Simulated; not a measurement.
LaOF in space group P4/nmm (No. 129; La on 2c, O on 2b, F on 2a) at seven volumes, LDA (plane waves, PAW), shape and atoms relaxed at each. One row is withheld.

| V (Å³/atom) | P (GPa) | gap on the k-mesh (eV) |
|---|---|---|
| 13.868 | 14.92 | 4.68 |
| 14.325 | ? | ? |
| 14.782 | 4.16 | 4.61 |
| 15.240 | 0.00 | 4.58 |
| 15.697 | -3.52 | 4.54 |
| 16.154 | -6.50 | 4.50 |
| 16.611 | -9.01 | 4.45 |

Problem. Fit the shown pressures and predict the withheld one.

Solution. P = (3/2)B₀(x^(7/2) − x^(5/2))[1 + (3/4)(B′ − 4)(x − 1)] with x = (V₀/V)^(2/3). Least squares on the six rows gives V₀ = 15.239 Å³/atom, B₀ = 127 GPa, B′ = 4.59. At V = 14.325, x = 1.0421 and P = 9.06 GPa. The run itself gave 9.09 GPa.

Problem. Do the same for the gap.

Solution. A parabola in y = ln(V/V₀) gives E_g = 4.58 + (-1.3)y + (-2)y² eV; at y = -0.0619 that is 4.65 eV. The run gave 4.65 eV.

The workflow started from a Materials Project entry (that database holds measured and hypothetical structures alike); the Crystallography Open Database copy checked does not list it. COD files the formula under space group No. 166, so this cell is another polymorph or a model. Whether it is the stable phase at ambient conditions was not checked. The cell was relaxed with LDA under the symmetry of its start; phonons on a q-mesh show no instability. Spin–orbit coupling is left out wherever it is not named.

Potentials: the later of the program's two PAW sets.
